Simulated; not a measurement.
BaSi2 (space group P-3m1)

```
CELL_PARAMETERS angstrom
      4.00537     0.00000     0.00000
     -2.00268     3.46875     0.00000
      0.00000     0.00000    10.31076
ATOMIC_POSITIONS crystal
  Ba 0.00000 0.00000 0.00000
  Ba 0.00000 0.00000 0.50000
  Si 0.66667 0.33333 0.27934
  Si 0.66667 0.33333 0.77934
  Si 0.33333 0.66667 0.22066
  Si 0.33333 0.66667 0.72066
```

The atoms are displaced by Q × the pattern below (from a DFPT mode at A = (0.0, 0.0, 0.5), largest move 1; Q in Å), at fixed cell. (q is in reciprocal vectors of the primitive cell; the cell shown is doubled to hold the pattern.)

```csv
atom,x,y,z
Ba1,0.000,0.000,0.174
Ba2,0.000,0.000,-0.174
Si3,0.000,0.000,1.000
Si4,0.000,0.000,-1.000
Si5,0.000,0.000,-1.000
Si6,0.000,0.000,1.000
```

Method: LDA (plane waves to 420 eV, PAW, scalar-relativistic). k mesh 13×13×5 (Γ-centred), Fermi-Dirac smearing 0.05 eV. E stands for the smeared free energy. With partly filled bands, energies and forces of such displacements shift with the k mesh and the smearing. BaSi2 was relaxed with its symmetry unable to fall. This structure of BaSi2 comes from the Materials Project and wasn't matched to a measured cell, so whether it has been observed is unchecked; the measured ambient cells at hand have space group No. 62. The zero of ΔE is the undisplaced structure.

```
Q (Å)   ΔE (meV/cell)  −dE/dQ from forces (eV/Å)
------  -------------  -------------------------
-0.280            [?]                      5.684
-0.233            [?]                      4.618
-0.187            313                      3.565
-0.140            170                      2.559
-0.093             73                      1.620
-0.047             18                      0.769
0.000               0                      0.000
0.047              18                     -0.769
0.093              73                     -1.620
0.140             170                     -2.559
0.187             313                     -3.565
0.233             [?]                     -4.618
0.280             [?]                     -5.684
```

Question: Fill in the missing entries.

Answer: 
- -0.280, ΔE (meV/cell): 744
- -0.233, ΔE (meV/cell): 504
- 0.233, ΔE (meV/cell): 504
- 0.280, ΔE (meV/cell): 744

(A displaced cell: forces are minus the slopes of the energy, force constants its curvatures, and phonons follow from these.)
